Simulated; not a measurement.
The relaxed structure here is a generated cell of SiW: the first start was made by placing the elements on the sites of a structure type, and the end was not matched to a known phase here, so it may be hypothetical.

The end point of a relaxation of SiW. These are r2SCAN (plane waves to 500 eV, PAW, scalar-relativistic) values and carry that method's errors.

```cif
data_Si4W4
_chemical_formula_sum 'W4 Si4'
_space_group_name_H-M_alt 'P 1'
_space_group_IT_number 1
_cell_length_a 5.71982
_cell_length_b 4.18834
_cell_length_c 4.69757
_cell_angle_alpha 90.000
_cell_angle_beta 90.000
_cell_angle_gamma 90.000
loop_
_space_group_symop_operation_xyz
  'x, y, z'
loop_
_atom_site_label
_atom_site_type_symbol
_atom_site_fract_x
_atom_site_fract_y
_atom_site_fract_z
_atom_site_occupancy
W1 W 0.67862 0.75000 0.64908 1
W2 W 0.82138 0.25000 0.14908 1
W3 W 0.32138 0.25000 0.35092 1
W4 W 0.17862 0.75000 0.85092 1
Si1 Si 0.54707 0.75000 0.15673 1
Si2 Si 0.95293 0.25000 0.65673 1
Si3 Si 0.45293 0.25000 0.84327 1
Si4 Si 0.04707 0.75000 0.34327 1
```

Determine the symmetry and give the standard cell with its independent sites.

Space group Pnma (No. 62); a = 5.720 Å, b = 4.188 Å, c = 4.698 Å, α = β = γ = 90.00°

| atom | site | symmetry | x | y | z |
|---|---|---|---|---|---|
| W | 4c | .m. | 0.3214 | 0.2500 | 0.3509 |
| Si | 4c | .m. | 0.0471 | 0.7500 | 0.3433 |

Give the shortest distances between elements (the closest pairs, up to four, under 3.6 Å).

Si–W 2.43 Å; Si–Si 2.62 Å; W–W 3.01 Å.

```json
{
  "volume_per_atom": "14.07 Å³",
  "density": "12.51 g/cm³",
  "band_gap": "zero (metallic)",
  "Density of states at the Fermi level": "about 0.10 states/eV/atom (0.05 eV Fermi–Dirac broadening, 8×11×10 k-mesh)"
}
```

No spin polarisation in the result.

The run could not lose the symmetry of its start, so the end can be a saddle point.
